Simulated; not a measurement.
Input:

Input:
```yaml
crystal:
  lattice:
    - [2.2465171333, 1.2970272716, 3.8326327106]
    - [-2.2465171333, 1.2970272716, 3.8326327106]
    - [0.0, -2.5940545433, 3.8326327106]
  atoms:
    - { symbol: Bi, position: [0.2371653567, 0.2371653567, 0.2371653567] }
    - { symbol: Bi, position: [0.7628346433, 0.7628346433, 0.7628346433] }
kpoints:
  mp_grid: { grid: [11, 11, 11] }
  band_path:
    path:
      - [[0.0, 0.0, 0.0], [0.5, 0.5, 0.5], [0.756982716, 0.243017284, 0.5]]  # Γ-T-H_2
      - [[0.5, -0.243017284, 0.243017284], [0.5, 0.0, 0.0], [0.0, 0.0, 0.0], [0.371508642, -0.371508642, 0.0]]  # H_0-L-Γ-S_0
      - [[0.628491358, 0.0, 0.371508642], [0.5, 0.0, 0.5], [0.0, 0.0, 0.0]]  # S_2-F-Γ
    npoints: 16
basis: { xc_grid: 2 }
hamiltonian:
  xc: lda
  pseudopotentials: { kind: paw }
scf:
  n_extra_bands: 8
  convergence: { dr2_threshold: 0.0000000001 }
  occupations: { method: gaussian, width: 0.1 }
checkpoint: { write: metal.run }
output:
  forces: true
  stress: true
  eigenvalues: true
  cutoff_correction: 700 eV
  dos:
    e_range: [-15.0, 12.0]
    de: 0.05
    nscf_kmesh: { grid: [17, 17, 17] }
    projected: { site_lists: { cell: [Bi] } }
```

Output (shortened):

```
Pseudopotential: Bi, paw, valence charge 15
Functional definition: SPW92
Crystal: 2 atoms, lattice volume = 67.005 Å³
Basis set: ecut = 420 eV, 1291 PW (Γ), exchange–correlation on 64×64×64 points (8 copies of the dense FFT grid, shifted against one another)
Bands: 23, of which v1, the nominal top of the filled ones, is band 15 counted from 1 (14 counted from 0)
Symmetry: 12 space group operations
Space group: R-3m (ITA 166), of the structure as read, at distance tolerance 4.1e-5 Å
k-points: 146 of 1331
SCF iter   1: F=—  HF=-24171.730182 eV  |F-HF|=—  |Δ(HF+E_count)|=         —  Δρ=3.40e-3  dr2=3.87e-3  ethr=1.77e-3  ⟨swp⟩=7.4  Hψ=18000  notcnv=0  defer=105
preconditioner: auto → none
SCF iter   2: F=—  HF=-24171.728198 eV  |F-HF|=—  |Δ(HF+E_count)|=   1.98e-3  Δρ=1.41e-3  dr2=6.04e-4  ethr=1.29e-5  ⟨swp⟩=2.8  Hψ=6973  notcnv=0  defer=115
SCF iter   3: F=—  HF=-24171.728190 eV  |F-HF|=—  |Δ(HF+E_count)|=   8.09e-6  Δρ=3.28e-4  dr2=9.72e-5  ethr=2.01e-6  ⟨swp⟩=2.0  Hψ=5057  notcnv=0  defer=115
SCF iter   4: F=—  HF=-24171.728161 eV  |F-HF|=—  |Δ(HF+E_count)|=   2.88e-5  Δρ=8.14e-5  dr2=2.22e-6  ethr=3.24e-7  ⟨swp⟩=2.0  Hψ=5098  notcnv=0  defer=115
SCF iter   5: F=—  HF=-24171.728164 eV  |F-HF|=—  |Δ(HF+E_count)|=   2.68e-6  Δρ=1.65e-5  dr2=1.44e-7  ethr=7.41e-9  ⟨swp⟩=2.0  Hψ=5053  notcnv=0  defer=115
SCF iter   6: F=—  HF=-24171.728164 eV  |F-HF|=—  |Δ(HF+E_count)|=   2.91e-8  Δρ=7.36e-6  dr2=3.02e-8  ethr=4.79e-10  ⟨swp⟩=2.0  Hψ=5099  notcnv=0  defer=115
SCF iter   7: F=—  HF=-24171.728164 eV  |F-HF|=—  |Δ(HF+E_count)|=   1.58e-8  Δρ=1.73e-6  dr2=1.69e-9  ethr=1.01e-10  ⟨swp⟩=2.0  Hψ=4681  notcnv=0  defer=115
SCF iter   8: F=-24171.728164 eV  HF=-24171.728164 eV  |F-HF|=2.55e-11  |Δ(HF+E_count)|=  9.42e-10  Δρ=1.92e-7  dr2=1.71e-11  ethr=1.00e-12  ⟨swp⟩=9.3  Hψ=19587  notcnv=0
SCF 1 converged in 8 iterations: F = -24171.728164 eV  dr2 = 1.71e-11
NSCF: frozen V_eff on 115 k-points
NSCF: frozen V_eff on 489 k-points
SCF converged after 8 iterations
Free energy (F): -24171.728164 eV
Harris-Foulkes:  -24171.728164 eV  (|F-HF|=2.55e-11)
Internal energy: -24171.727378 eV  (E = F + TS)
E sigma→0 (E₀):  -24171.727771 eV
Entropy (-TS):   -0.000786 eV (-0.393 meV/atom)
Estimated correction to a cutoff of 700 eV: -0.002423 eV
Fermi energy:    10.108661 eV
--- Per-component energies (eV) ---
  E_band       = -205.972209
  E_kinetic    = 607.959562
  E_local      = -3040.977943  (includes V_loc(G=0)·N_el)
  E_nonlocal   = 1126.582959
  E_hartree    = 984.304024
  E_xc         = -301.531202
  E_vxc        = -290.012121  (∫ρ·V_xc dr)
  E_paw        = -20705.775224  (= ΣΔE_a)
  E_vpaw       = -578.131428  (= ΣTr[D̂ρ^β])
  E_aug_tail   = -0.001066  (compensation charges beyond the density's cutoff)
  E_ewald      = -2842.278718
  E_core_change = -0.009770  (= ΣΔE_core)
  E_smearing   = -0.000786  (= −TS)
  E_closure    =  0.000000  (closes the sum)
  Σ components = -24171.728164   (vs F -24171.728164, Δ=0.00e0)
  [band-id]    e_kinetic+e_local+e_nonlocal+2·e_hartree+e_vxc+e_vpaw+e_augmentation_tail = -205.971990   (vs E_band -205.972209, Δ=2.19e-4)
--- Forces (eV/Å), atoms counted from 1 ---
  atom   1  Bi     0.00000000     0.00000000     0.00023050
  atom   2  Bi     0.00000000     0.00000000    -0.00023050
  max |Σ_I F_I| component: 4.74e-17 eV/Å
--- Stress (GPa, compression-positive) ---
       -0.000438       0.000000       0.000000
        0.000000      -0.000438       0.000000
        0.000000       0.000000       0.000456
  P = ⅓ Tr σ = -0.0001 GPa (-0.001 kbar)
--- Band table (eV; the first three rows and the last of 146) ---
  k-point 0: bands = ["-12.7826", "-12.7826", "-12.6094", "-12.6094", "-12.5975", "-12.3983", "-12.3900", "-12.3900", "-12.2537", "-12.2537", "-3.3003", "2.7230", "8.5636", "8.7977", "8.7977", "12.8998", "13.1966", "13.1966", "15.6785", "15.8335", "15.8335", …
  k-point 1: bands = ["-12.7747", "-12.7736", "-12.6059", "-12.6043", "-12.5928", "-12.4026", "-12.3943", "-12.3933", "-12.2638", "-12.2622", "-3.2189", "2.5153", "8.6045", "8.8037", "8.8291", "12.6902", "12.8114", "12.9622", "15.3190", "15.6729", "15.9365", …
  k-point 2: bands = ["-12.7522", "-12.7472", "-12.5964", "-12.5895", "-12.5788", "-12.4162", "-12.4069", "-12.4021", "-12.2925", "-12.2865", "-2.9763", "1.9583", "8.6811", "8.8289", "8.9353", "11.9168", "12.2887", "12.4036", "15.1399", "15.9245", "16.3307", …
  k-point 145: bands = ["-12.6582", "-12.6551", "-12.5580", "-12.5552", "-12.5393", "-12.4522", "-12.4336", "-12.4325", "-12.3941", "-12.3929", "-1.7445", "-0.1530", "8.0636", "9.1660", "9.4835", "10.6697", "11.0410", "12.1392", "17.1346", "18.1842", …
```

Cost: about 60 core-seconds (a rough figure) on shared cores.

The cell was relaxed with LDA under the symmetry of its start. Spin–orbit coupling is left out wherever it is not named.

Potentials: the later of the program's two PAW sets.

The program is a plane-wave DFT code.
